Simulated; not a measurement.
SnTe in space group P6_3mc (No. 186; Sn on 2b, Te on 2b), PBE (plane waves, PAW), all energies at zero smearing, with the estimated change up to a 700 eV cutoff added, with one set of potentials and settings (totals compare only within such a set). Cell of 4 atoms (2 Sn, 2 Te): -26009.030 eV.

```json
[
 {"element": "Sn", "reference phase": "Fd-3m, 2 atoms in the cell", "E (eV/atom)": "-6024.2128"},
 {"element": "Te", "reference phase": "P3_221, 3 atoms in the cell", "E (eV/atom)": "-6979.9590"}
]
```

Formation energy per atom, worked out: (-26009.030 − 2×(-6024.2128) − 2×(-6979.9590))/4 = -0.171 eV/atom (-17 kJ per mol of atoms), at 0 K, without zero-point energy or fitted corrections.

A made-up cell: these elements were put on the sites of a structure type; neither database checked (COD, Materials Project) lists it. It is not the phase usual at ambient conditions (space group No. 225). The cell was relaxed with PBE under the symmetry of its start; whether a distortion lowers the energy is not shown. The references are the lowest solids computed at this level, not always the standard phases. Scalar-relativistic: spin–orbit coupling is off unless named, which matters more the heavier the elements.

Potentials: the later of the program's two PAW sets.
